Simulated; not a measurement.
The relaxed structure here is a generated cell of Al2Ru: the first start was made by placing the elements on the sites of a structure type, and the end was not matched to a known phase here, so it may be hypothetical.

One stationary structure of Al2Ru. Space group P4/mmm (No. 123). All values below come from PBEsol (plane waves to 420 eV, PAW, scalar-relativistic).

```cif
data_Al2Ru
_chemical_formula_sum 'Al2 Ru1'
_space_group_name_H-M_alt 'P4/mmm'
_space_group_IT_number 123
_space_group_name_Hall '-P 4 2'
_cell_length_a 4.18299
_cell_length_b 4.18299
_cell_length_c 2.83691
_cell_angle_alpha 90.000
_cell_angle_beta 90.000
_cell_angle_gamma 90.000
loop_
_atom_site_label
_atom_site_type_symbol
_atom_site_symmetry_multiplicity
_atom_site_Wyckoff_symbol
_atom_site_fract_x
_atom_site_fract_y
_atom_site_fract_z
_atom_site_occupancy
Al1 Al 2 f 0.00000 0.50000 0.00000 1
Ru1 Ru 1 b 0.00000 0.00000 0.50000 1
```

- Volume per atom: 16.55 Å³
- Band gap: zero (metallic)
- Density of states at the Fermi level: about 0.42 states/eV/atom (0.05 eV Fermi–Dirac broadening, 11×11×16 k-mesh)
- Shortest distances: Al–Ru 2.53 Å; Al–Al 2.84 Å; Ru–Ru 2.84 Å
- k-mesh: 11×11×16

No spin polarisation in the result.

The run could not lose the symmetry of its start, so the end can be a saddle point.
